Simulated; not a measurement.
Data sheet: CaSn$_{2}$O$_{2}$ (DFT)

CaSn₂O₂:
```yaml
crystal:
  lattice:
    - [3.73165, 0.00000, 0.00000]
    - [0.00000, 3.73165, 0.00000]
    - [0.00000, 0.00000, 7.90802]
  atoms:
    - { symbol: Sn, position: [0.00000, 0.50000, 0.15274] }
    - { symbol: Sn, position: [0.50000, 0.00000, 0.84726] }
    - { symbol: O, position: [0.50000, 0.50000, 0.00000] }
    - { symbol: O, position: [0.00000, 0.00000, 0.00000] }
    - { symbol: Ca, position: [0.00000, 0.00000, 0.50000] }
```

Space group P-4m2 (No. 115); conventional cell a = b = 3.732 Å, c = 7.908 Å, α = β = γ = 90.00°.

Method: PBE+D3(BJ) in a plane-wave PAW code. The cell and atoms are relaxed at this level. Other levels are named where they apply.

Cell and energy:

```yaml
volume_per_atom: 22.02 Å³
density: 4.67 g/cm³
Formation energy from the elements (no fitted shifts): -912 meV/atom
```

Electronic structure:

```yaml
electronic_character: metallic (no gap)
Density of states at the Fermi level: 1.1 states/eV per atom (mean over ±0.08 eV)
Gap with spin–orbit coupling: none (metallic)
```

Mechanics:

```yaml
Bulk modulus (Birch–Murnaghan fit): 27.9 GPa
Pressure derivative B′: 12.4
Elastic constants (relaxed ions, GPa): C11 = 57.8, C12 = 58.5, C13 = 9.0, C33 = 53.9, C44 = -8.6, C66 = 43.2
mechanical_stability: unstable (C has a negative eigenvalue)
```

Phonons:

```yaml
highest_zone_centre_frequency: 481 cm⁻¹
zone_centre_stability: no imaginary mode at Γ
```

Charges:

```yaml
bader_charges: Sn +0.85, O -1.27 to -1.25, Ca +0.82 e
```

A made-up cell: these elements were put on the sites of a structure type; neither database checked (COD, Materials Project) lists it. Whether it is the stable phase at ambient conditions was not checked. Symmetry was held in the PBE+D3(BJ) relaxation. As this level gives no gap, shear constants depend on the k-mesh and smearing (Fermi–Dirac, 0.1 eV here). As this level gives no gap, phonon frequencies hold no LO–TO term and depend on the k-mesh and smearing (Fermi–Dirac, 0.1 eV here). The references are the lowest solids computed at this level, not always the standard phases (solids in place of the gases). Spin–orbit coupling is left out wherever it is not named.

Potentials: the later of the program's two PAW sets.
